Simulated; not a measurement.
**Settings compared: La2ZnSe4**

input.yaml:

```yaml
crystal:
  lattice:
    - [0.0, 5.922673, 0.0]
    - [5.922673, 0.0, 0.0]
    - [2.961337, 2.961337, -5.921636]
  atoms:
    - { symbol: Se, position: [0.35, 0.39, 0.74] }
    - { symbol: Se, position: [0.61, 0.09, 0.26] }
    - { symbol: Se, position: [0.91, 0.87, 0.74] }
    - { symbol: Se, position: [0.13, 0.65, 0.26] }
    - { symbol: La, position: [0.75, 0.25, 0.5] }
    - { symbol: Zn, position: [0.0, 0.0, 0.0] }
    - { symbol: La, position: [0.5, 0.5, 0.0] }
  symmetry: { tolerance: 0.0003 }
kpoints:
  mp_grid: { grid: [4, 4, 4], shift: [0, 0, 0] }
magnetization:
  spin_polarized: false
scf:
  occupations: { method: fermi_dirac }
hamiltonian:
  pseudopotentials: { kind: paw }
  xc: r2scan
basis:
  ecutwfc: 500
output:
  forces: true
  stress: true
  eigenvalues: true
```

Launch command:

```bash
dft run input.yaml --threads 1 --pin off --max-ram 2560MiB --backend cpu --events-out ev --progress --plain --runs-dir out
```

Origin of the cell: a known structure type with other elements, at an estimated volume, so it need not be a known compound.

The smearing width isn't typed, so it takes its default of 0.1 eV.

Output of this run (shortened):

```
SCF iter   1: F=—  HF=-37776.436551 eV  Δρ=1.02e-2  dr2=3.18e-1  dr2_τ=5.43e-2
SCF iter   2: F=—  HF=-37776.501698 eV  Δρ=2.79e-3  dr2=2.36e-2  dr2_τ=2.41e-3  defer=20
SCF iter   3: F=—  HF=-37776.498982 eV  Δρ=2.08e-3  dr2=5.66e-3  dr2_τ=1.70e-4  defer=20
SCF iter   4: F=—  HF=-37776.498418 eV  Δρ=6.29e-4  dr2=6.62e-4  dr2_τ=2.08e-5  defer=10
SCF iter   5: F=—  HF=-37776.498763 eV  Δρ=1.87e-4  dr2=6.79e-5  dr2_τ=2.76e-6  defer=10
SCF iter   6: F=—  HF=-37776.498731 eV  Δρ=6.76e-5  dr2=1.24e-5  dr2_τ=1.57e-7  defer=10
SCF iter   7: F=—  HF=-37776.498736 eV  Δρ=1.18e-5  dr2=2.87e-7  dr2_τ=8.49e-9  defer=10
SCF iter   8: F=-37776.498737 eV  HF=-37776.498737 eV  Δρ=4.31e-6  dr2=5.25e-8  dr2_τ=1.10e-9
SCF 1 converged in 8 iterations: F = -37776.498737 eV  dr2 = 5.25e-8
SCF converged after 8 iterations
Free energy (F): -37776.498737 eV
Harris-Foulkes:  -37776.498737 eV  (|F-HF|=1.30e-8)
Internal energy: -37776.498723 eV  (E = F + TS)
E sigma→0 (E₀):  -37776.498730 eV
Entropy (-TS):   -0.000014 eV (-0.002 meV/atom)
Fermi energy:    7.756418 eV
--- Per-component energies (eV) ---
  E_band       = -1719.935851
  E_kinetic    = 1010.196295
  E_local      = -13689.784121  (includes V_loc(G=0)·N_el)
  E_nonlocal   = -1577.221976
  E_hartree    = 6504.883841
  E_xc         = -790.003156
  E_vxc        = -809.445389  (∫ρ·V_xc dr)
  E_paw        = -20423.780436  (= ΣΔE_a)
  E_vpaw       = 295.841650  (= ΣTr[D̂ρ^β])
  E_aug_tail   = -0.000885  (compensation charges beyond the density's cutoff)
  E_vtau       = 40.713243  (kinetic-family band-sum trace: ∫τ·v_τ [+ j·A + Jᵃ·Aᵃ] dr)
  E_ewald      = -8803.683610
  E_core_change = -7.104675  (= ΣΔE_core)
  E_smearing   = -0.000014  (= −TS)
  Σ components = -37776.498737   (vs F -37776.498737, Δ=0.00e0)
--- Forces (eV/Å), atoms counted from 1 ---
  atom   1  Se    -0.282565    -2.392262    -0.254069
  atom   2  Se    -2.392262     0.282565     0.254069
  atom   3  Se     0.282565     2.392262    -0.254069
  atom   4  Se     2.392262    -0.282565     0.254069
  atom   5  La     0.000000     0.000000     0.000000
  atom   6  Zn     0.000000     0.000000     0.000000
  atom   7  La     0.000000    -0.000000    -0.000000
  max |Σ_I F_I| component: 3.87e-16 eV/Å
--- Stress (GPa, compression-positive) ---
       10.930435       0.000000       0.000000
       -0.000000      10.930435       0.000000
        0.000000       0.000000      10.590213
  P = ⅓ Tr σ = 10.8170 GPa (108.170 kbar)
```

The same input was run again with these changes:

1. `hamiltonian.hubbard` default → { sites: [{ species: La, l: f, u_eff: 6.0 }], double_counting: fll }; `scf.eigensolver.kind` default → davidson
2. `basis.ecutwfc` 500 → "450 eV"; `scf.mixing.preconditioner` default → ldos; `scf.occupations.method` fermi_dirac → tetrahedron_uncorrected
3. `crystal.symmetry` { tolerance: 0.0003 } → { detect: false }; `kpoints.mp_grid.grid` [4, 4, 4] → [3, 3, 3]

| run | end | SCF iterations | P (GPa) | max force component (eV/Å) | moment (μB) | ΔE(σ→0) (meV/atom) |
| --- | --- | --- | --- | --- | --- | --- |
| base | converged | 8 | 10.82 | 2.392 | – | 0 |
| 1 | converged | 10 | 11.78 | 2.592 | – | – |
| 2 | input refused | 0 | – | – | – | – |
| 3 | converged | 8 | 10.83 | 2.393 | – | 0.38 |

Energies are compared only where functional, datasets, charge and starting cell are the same.

Caveats of the base run: no spin-orbit coupling, though heavy elements are present.

The base run ran for 45 s on 1 thread of Arm Neoverse V1 (shared host), peak memory 0.91 GiB, from the program's own first density.
